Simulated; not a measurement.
**From a trial cell to the properties of ThSi₂ (AlB2-type structure)**

**What was measured.** A cell as deposited of hexagonal ThSi2 (space group P6/mmm), temperature not stated, from the Crystallography Open Database (1961), has a, c = 4.136, 4.126 Å and 20.38 Å³/atom.

Method: LDA, scalar-relativistic; no spin polarisation; PAW, 420 eV, Γ-centred 10×10×8 mesh, 0.05 eV Gaussian smearing. The datasets are the program's generated set soft_2.

The start was a prototype's sites filled with these elements; the Crystallography Open Database holds the compound in this structure.

Starting cell, 8 % over the database's volume:

```cif
data_structure
_symmetry_space_group_name_H-M 'P 1'
_symmetry_Int_Tables_number 1
_cell_length_a 4.1291
_cell_length_b 4.1291
_cell_length_c 4.4709
_cell_angle_alpha 90.000
_cell_angle_beta 90.000
_cell_angle_gamma 120.000
_cell_volume 66.02
loop_
_atom_site_label
_atom_site_type_symbol
_atom_site_fract_x
_atom_site_fract_y
_atom_site_fract_z
_atom_site_occupancy
Th1 Th 0.00000 0.00000 0.00000 1
Si1 Si 0.33333 0.66667 0.50000 1
Si2 Si 0.66667 0.33333 0.50000 1
```

The first steps of the search for zero pressure:

```csv
run,level,k-mesh,kind,V (Å³/atom),P (GPa),gap on the mesh (eV)
1,LDA,6×6×4,fixed cell,22.01,-11.3,metal
2,LDA,6×6×4,"shape and atoms relaxed, volume fixed",22.01,-11.6,metal
```

(1) At which volume does LDA reach zero pressure?

Answer:

(1) About 19.6 Å³/atom, about 11 % under the start.

The steps that followed:

```csv
run,level,k-mesh,kind,V (Å³/atom),P (GPa),E − E(final) (meV/atom),gap on the mesh (eV)
3,LDA,6×6×4,"shape and atoms relaxed, volume fixed",20.90,-7.4,–,metal
4,LDA,6×6×4,"shape and atoms relaxed, volume fixed",19.86,-2.0,–,metal
5,LDA,6×6×4,"shape and atoms relaxed, volume fixed",19.53,0.0,–,metal
6,LDA,10×10×8,"shape and atoms relaxed, volume fixed",19.53,0.4,0.1,metal
7,LDA,10×10×8,"shape and atoms relaxed, volume fixed",19.61,-0.1,0.0,metal
```

The cell is relaxed to zero pressure at this level.

The final structure (symmetry read at 0.01 Å). Symmetry: P6/mmm, No. 191, hexagonal system. Conventional cell: a = 4.067 Å, b = 4.067 Å, c = 4.105 Å, α = 90.00°, β = 90.00°, γ = 120.00°. Th (site symmetry 6/mmm) is surrounded by 12 Si at 3.12 Å. Around Si (site symmetry -6m2) lie 3 Si at 2.35 Å. (Shells end 15 % past the nearest neighbour.)

| atom | site | symmetry | x | y | z |
| --- | --- | --- | --- | --- | --- |
| Th | 1a | 6/mmm | 0.0000 | 0.0000 | 0.0000 |
| Si | 2d | -6m2 | 0.3333 | 0.6667 | 0.5000 |

At the final geometry the gap, band path included, is zero (metallic). Against the elements' standard states, run alike and uncorrected, the formation energy is -0.66 eV/atom. The runs in the table took roughly 1.4 core-minutes.

**Comparison.** The computed cell (4.067, 4.105 Å, 19.61 Å³/atom) differs from the database's by −3.8 % in volume, about −1.3 % in length. The axes miss by −1.7 %, −0.5 %. LDA overbinds and usually gives cells that are too small. Spin–orbit coupling, left out, also moves the volume of such heavy elements' compounds.

No spin–orbit coupling, a notable omission for heavy elements.
